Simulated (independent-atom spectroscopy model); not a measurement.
**X-ray reflectivity of Hf / Si**

Calculated: specular X-ray reflectivity by Parratt recursion with Névot-Croce roughness and Henke factors; no beam divergence or background; θ is the grazing angle of incidence, not 2θ. Photon energy 6930.3 eV; layers from the top.

```
layer  density (g/cm³)  thickness (nm)  roughness of its top (nm)
   Hf            11.94            14.3                       0.29
   Si             2.33       substrate                       0.42
```

| θ (°) | log₁₀ R |
| --- | --- |
| 0.1 | -0.02 |
| 0.15 | -0.03 |
| 0.2 | -0.04 |
| 0.25 | -0.05 |
| 0.3 | -0.07 |
| 0.35 | -0.09 |
| 0.4 | -0.12 |
| 0.45 | -0.17 |
| 0.5 | -0.29 |
| 0.55 | -0.60 |
| 0.6 | -1.37 |
| 0.65 | -1.49 |
| 0.7 | -1.24 |
| 0.75 | -1.32 |
| 0.8 | -1.67 |
| 0.85 | -2.35 |
| 0.9 | -2.57 |
| 0.95 | -2.10 |
| 1 | -1.96 |
| 1.05 | -2.05 |
| 1.1 | -2.33 |
| 1.15 | -2.90 |
| 1.2 | -3.36 |
| 1.25 | -2.83 |
| 1.3 | -2.58 |
| 1.35 | -2.55 |
| 1.4 | -2.71 |
| 1.45 | -3.07 |
| 1.5 | -3.70 |
| 1.55 | -3.68 |
| 1.6 | -3.22 |
| 1.65 | -3.04 |
| 1.7 | -3.05 |
| 1.75 | -3.23 |
| 1.8 | -3.61 |
| 1.85 | -4.19 |
| 1.9 | -4.01 |
| 1.95 | -3.62 |
| 2 | -3.46 |
| 2.05 | -3.48 |

The reflectivity stays below one half from 0.55° on. Away from its ends the grid shows 5 minima deeper than 0.02 in log₁₀ R, and log₁₀ R is -3.5 at 2.05°.
